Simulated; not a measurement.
This cell of TiPbO3 (cubic perovskite) is off equilibrium:

```
TiPbO3
1.0
    3.93551     0.00000     0.00000
    0.00000     3.93551     0.00000
    0.00000     0.00000     3.93551
Pb Ti O
1 1 3
Direct
  0.00000   0.00000   0.00000
  0.50000   0.50000   0.50000
  0.00000   0.50000   0.50000
  0.50000   0.50000   0.00000
  0.47002   0.00000   0.50000
```

Computed with r2SCAN (plane waves to 500 eV, PAW, scalar-relativistic). k mesh 7×7×7 (Γ-centred), Fermi-Dirac smearing 0.05 eV. E stands for the smeared free energy. Compression counts positive. Spin-orbit coupling is left out, though Pb is heavy. The PAW data are the program's earlier set. This is a high-temperature form of TiPbO3. TiPbO3 is run without spin polarisation. TiPbO3 was relaxed with its symmetry unable to fall.

Question: Predict the force on every atom, in eV/Å.

Answer: 
| atom | Fx | Fy | Fz |
|---|---|---|---|
| Pb1 | 0.152 | 0.000 | 0.000 |
| Ti2 | 0.001 | 0.000 | 0.000 |
| O3 | -0.588 | 0.000 | 0.000 |
| O4 | 0.007 | 0.000 | 0.000 |
| O5 | 0.428 | 0.000 | 0.000 |

Question: In it atom 5 sits (-0.118, 0.000, 0.000) Å away from its relaxed site. What is its energy relative to the relaxed cell?

Answer: 25 meV/cell.

(A displaced cell: forces are minus the slopes of the energy, force constants its curvatures, and phonons follow from these.)
